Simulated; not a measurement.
Ga$_{2}$W in space group Fddd (No. 70; Ga on 16f, W on 8b), a = 5.015 Å, b = 8.412 Å, c = 8.815 Å, α = 90.00°, β = 90.00°, γ = 90.00°; the cell used has 6 atoms.

This is the PBE-relaxed structure.

Problem. All from DFT-PBE with PAW potentials, unless another level is named. Predict the formation energy from the elements (no fitted shifts).

Solution. 0.080 eV/atom.

Problem. Predict the density of states at the Fermi level.

Solution. 0.37 states/eV per atom (mean over ±0.08 eV).

The start of the workflow was typed in or built on a structure type; neither database checked (COD, Materials Project) lists it. Its standing as an ambient phase is unchecked. The cell was relaxed with PBE under the symmetry of its start; whether a distortion lowers the energy is not shown. The run is not spin-polarised. Axis ratios of metals converge slowly with the k-mesh, so a and c are less sure than the volume. The references are the lowest solids computed at this level, not always the standard phases. Scalar-relativistic: spin–orbit coupling is off unless named, which matters more the heavier the elements.

Potentials: the earlier of the program's two PAW sets.
